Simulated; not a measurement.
AuIr$_{2}$ as a free-standing sheet: computed properties

AuIr$_{2}$:
```
CELL_PARAMETERS angstrom
      4.51382     0.00000     0.00000
     -2.25691     3.90908     0.00000
      0.00000     0.00000    26.00000
ATOMIC_POSITIONS crystal
  Au 0.00000 0.00000 0.50000
  Ir 0.33333 0.66667 0.50000
  Ir 0.66667 0.33333 0.50000
```
The layer is periodic in x and y and isolated along z.

Method: DFT-PBE with PAW potentials. Lattice and atoms are relaxed at this level; other levels are named.

### Structure

```
Quantity                                     Value
-------------------------------------  -----------
In-plane lattice                       a = 4.514 Å
Distance between the outermost nuclei       0.00 Å
```

### Electronic structure

```
Item                             Value
----------------------------  --------
Electronic character          metallic
Work function                  6.22 eV
Gap with spin–orbit coupling      none
```

Space group P6/mmm. The layer was typed in or built on a layer type; whether it exists free-standing was not checked. It is flat by the symmetry kept. The PBE relaxation kept the symmetry of its start; its stability against distortions is not shown here. No spin polarisation was allowed. Spin–orbit coupling is left out wherever it is not named.

Potentials: the later of the program's two PAW sets.
